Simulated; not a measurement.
ZrO$_{2}$ in space group P4_2/nmc (No. 137; Zr on 2a, O on 4d) at seven volumes, PBE (plane waves, PAW), shape and atoms relaxed at each. One row is withheld.

| V (Å³/atom) | P (GPa) | gap on the k-mesh (eV) |
|---|---|---|
| 10.506 | 19.52 | 4.03 |
| 10.853 | ? | ? |
| 11.199 | 5.26 | 4.07 |
| 11.545 | 0.01 | 4.05 |
| 11.892 | -4.18 | 4.03 |
| 12.238 | -7.47 | 4.02 |
| 12.584 | -9.96 | 4.03 |

Fit the shown pressures and predict the withheld one.

P = (3/2)B₀(x^(7/2) − x^(5/2))[1 + (3/4)(B′ − 4)(x − 1)] with x = (V₀/V)^(2/3). Least squares on the six rows gives V₀ = 11.547 Å³/atom, B₀ = 154 GPa, B′ = 6.37. At V = 10.853, x = 1.0422 and P = 11.62 GPa. The run itself gave 11.69 GPa.

Do the same for the gap.

A parabola in y = ln(V/V₀) gives E_g = 4.05 + (-0.1)y + (-3)y² eV; at y = -0.0620 that is 4.05 eV. The run gave 4.08 eV. The gap hardly changes over this range, and the miss is of the size of the changes themselves, so the parabola has little predictive value here.

This is a known high-temperature phase of the composition, computed here at zero temperature and at the pressures in the table. The cell was relaxed with PBE under the symmetry of its start; its stability against distortions is not shown here. No spin polarisation was allowed. Scalar-relativistic: spin–orbit coupling is off unless named, which matters more the heavier the elements.

Potentials: the earlier of the program's two PAW sets.
